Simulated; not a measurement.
SiB2Mo2:
```yaml
crystal:
  lattice:
    - [1.52267, -5.54193, 0.00000]
    - [1.52267, 5.54193, 0.00000]
    - [0.00000, 0.00000, 3.11349]
  atoms:
    - { symbol: Si, position: [0.00000, 0.00000, 0.00000] }
    - { symbol: Mo, position: [0.36343, 0.63657, 0.50000] }
    - { symbol: Mo, position: [0.63657, 0.36343, 0.50000] }
    - { symbol: B, position: [0.20688, 0.79312, 0.00000] }
    - { symbol: B, position: [0.79312, 0.20688, 0.00000] }
```

Relaxed with PBEsol. Special points in fractions of this cell's reciprocal vectors: Γ (0.000, 0.000, 0.000); Y (-0.500, 0.500, 0.000); C0 (-0.269, 0.731, 0.000); Σ0 (0.269, 0.269, 0.000); Z (0.000, 0.000, 0.500); A0 (0.269, 0.269, 0.500); E0 (-0.269, 0.731, 0.500); T (-0.500, 0.500, 0.500); S (0.000, 0.500, 0.000); R (0.000, 0.500, 0.500).

Q: List the band energies nearest the Fermi level at these points for the unnamed program at the PBEsol level (PAW).

A: In eV from the Fermi level; about four levels below and three above (degenerate sets whole), none deeper than 8.9 eV; points with the same levels are listed once.

```
k                     below           above
--  -----------------------  --------------
Γ   -4.24 -4.02 -3.92 -0.79  0.10 0.34 0.67
Y   -4.12 -3.68 -1.52 -0.68  0.15 0.90 1.56
C0  -4.00 -3.76 -0.70 -0.01  0.13 1.17 2.23
Z   -2.49 -2.16 -1.88 -0.62  0.41 1.45 1.60
A0  -5.07 -4.13 -0.71 -0.43  0.15 0.34 2.26
T   -3.98 -1.91 -1.50 -1.48  1.56 1.95 2.19
S   -3.97 -3.63 -0.65 -0.03  0.17 0.84 2.08
R   -4.96 -4.07 -0.83 -0.50  0.21 0.49 2.29
```

Space group Cmmm. The start of the workflow was typed in or built on a structure type; neither database checked (COD, Materials Project) lists it. Whether it is the stable phase at ambient conditions was not checked. The PBEsol relaxation kept the symmetry of its start; its stability against distortions is not shown here. No spin polarisation was allowed. Scalar-relativistic: spin–orbit coupling is off unless named, which matters more the heavier the elements.

Potentials: the earlier of the program's two PAW sets. The files were generated under PBE; for other functionals the program regenerates the frozen cores, and for LDA and PBEsol the local potential too.
